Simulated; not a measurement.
Ga3Ni2:
```yaml
crystal:
  lattice:
    - [4.07700, 0.00000, 0.00000]
    - [-2.03850, 3.53078, 0.00000]
    - [0.00000, 0.00000, 4.91699]
  atoms:
    - { symbol: Ga, position: [0.66667, 0.33333, 0.36027] }
    - { symbol: Ga, position: [0.33333, 0.66667, 0.63973] }
    - { symbol: Ga, position: [0.00000, 0.00000, 0.00000] }
    - { symbol: Ni, position: [0.66667, 0.33333, 0.85875] }
    - { symbol: Ni, position: [0.33333, 0.66667, 0.14125] }
```

Relaxed with PBE.

Problem. Decompose the optical modes at the zone centre into irreducible representations, and say which are infrared and Raman allowed.

Solution. Point group -3m: Γ_opt = 2A1g + 2A2u + 2Eg + 2Eu. Infrared: A2u, Eu. Raman: A1g, Eg.

Problem. Assign frequencies (DFPT, DFT-PBE with PAW potentials).

Solution. A2u 123, Eu 127, Eg 137, A1g 163, Eg 194, Eu 237, A2u 250, A1g 256 cm⁻¹.

Space group P-3m1 (La2O3 or Ni2Al3 type). The first step of the workflow began from a Materials Project structure, measured or hypothetical; the Crystallography Open Database files this formula in space group No. 164, but the cells were not matched. Whether it is the stable phase at ambient conditions was not checked. Symmetry was held in the PBE relaxation; of distortions, only those at the zone centre were tested. The run is not spin-polarised. As this level gives no gap, phonon frequencies hold no LO–TO term and depend on the k-mesh and smearing (Fermi–Dirac, 0.1 eV here).

Potentials: the later of the program's two PAW sets.
